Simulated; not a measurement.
A: Re2C (space group P6_3/mmc), a = 2.8338 Å, b = 2.8338 Å, c = 9.8281 Å, α = 90.00°, β = 90.00°, γ = 120.00°
B: SrRuO3 (space group I4/mcm), a = 5.4820 Å, b = 5.4820 Å, c = 7.9029 Å, α = 90.00°, β = 90.00°, γ = 90.00°
C: GaAs (space group P4/mmm), a = 2.672 Å, b = 2.672 Å, c = 5.348 Å, α = 90.00°, β = 90.00°, γ = 90.00°
D: SiO2 (space group I4/mmm), a = b = 8.972 Å, c = 5.251 Å, α = β = γ = 90.00°
E: Sn (space group I4/mmm), a = 7.999 Å, b = 7.999 Å, c = 4.628 Å, α = 90.00°, β = 90.00°, γ = 90.00°

Scan: energy against volume (even scaling of the relaxed cell, symmetry kept). One method and one kind of scan serve all of them; meshes and ranges differ. All were relaxed with their symmetry unable to fall. Re2C is run without spin polarisation. Relaxed SrRuO3 ends ferromagnetic. Spin-orbit coupling is left out. SrRuO3 is run spin-polarised and with no Hubbard U. The relaxation of GaAs began in Pmm2 and ended in this group. This structure of Sn is hypothetical, made by putting Sn on the sites of another structure type; the measured ambient cells at hand have space group No. 141 or 227. This structure of GaAs comes from the Materials Project and wasn't matched to a measured cell, so whether it has been observed is unchecked; the measured ambient cells at hand have space group No. 216. This structure of Re2C comes from the Materials Project and wasn't matched to a measured cell, so whether it has been observed is unchecked. This structure of SiO2 comes from the Materials Project and wasn't matched to a measured cell, so whether it has been observed is unchecked; the measured ambient cells at hand have space group No. 92 or 136 or 152 or 180. This structure of SrRuO3 comes from the Materials Project and wasn't matched to a measured cell, so whether it has been observed is unchecked; the measured ambient cells at hand have space group No. 62. Other magnetic orders were not checked, so this need not be the ground state. (This holds for the magnetic or f-shell members.)

Problem. Order them by bulk modulus at fixed cell shape (fitted) (highest first) at the level PBEsol (plane waves to 420 eV, PAW, scalar-relativistic).

Solution. A (430 GPa), B (184 GPa), D (132 GPa), C (74.5 GPa), E (38.3 GPa)

(Under strain, the slope of the energy per volume gives the stress and its curvature an elastic modulus.)
